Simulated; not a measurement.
## La5I and its competing phases

Level of theory: DFT PBE, scalar-relativistic, plane waves, PAW. All cells share a 420 eV cutoff and Γ-centred k meshes spaced at most about 0.3 Å⁻¹ (about 0.25 or finer for metals, 2π included). No spin polarisation.

The zero of energy is the elements' standard structures at the same level; no fitted shifts are applied.

All energies are static (0 K, no zero-point motion). Spin–orbit coupling, which can matter for I, is left out. The reference form of I is held partly by dispersion forces, which this level lacks.

The competitors are the elements and 4 reference phases of this chemical system (from databases or known types: La2I5, LaI, LaI2, LaI3), relaxed at the same level; other known phases may be missing.

The candidate was reached from: HoNi5 type (P6/mmm).

```cif
data_structure
_symmetry_space_group_name_H-M 'P6/mmm'
_symmetry_Int_Tables_number 191
_cell_length_a 6.7142
_cell_length_b 6.7142
_cell_length_c 5.9824
_cell_angle_alpha 90.000
_cell_angle_beta 90.000
_cell_angle_gamma 120.000
_cell_volume 233.56
loop_
_atom_site_label
_atom_site_type_symbol
_atom_site_symmetry_multiplicity
_atom_site_Wyckoff_symbol
_atom_site_fract_x
_atom_site_fract_y
_atom_site_fract_z
_atom_site_occupancy
La1 La 3 g 0.00000 0.50000 0.50000 1
La2 La 2 c 0.33333 0.66667 0.00000 1
I1 I 1 a 0.00000 0.00000 0.00000 1
```

Question: Into what would it decompose?

Answer: Its formation energy is 0.311 eV/atom. The lowest competing mixture at this composition is this:

```tsv
phase	space group	source	share of atoms	ΔE_f (eV/atom)
La	-	element	0.6667	0.000
LaI	P6_3/mmc (No. 194)	Materials Project	0.3333	-1.077
```

The mixture lies at -0.359 eV/atom, and the candidate lies 0.67 eV/atom above it. The candidate matches no cell in the subsets of the Crystallography Open Database and the Materials Project at hand. The margin is far too high for a likely synthesis.
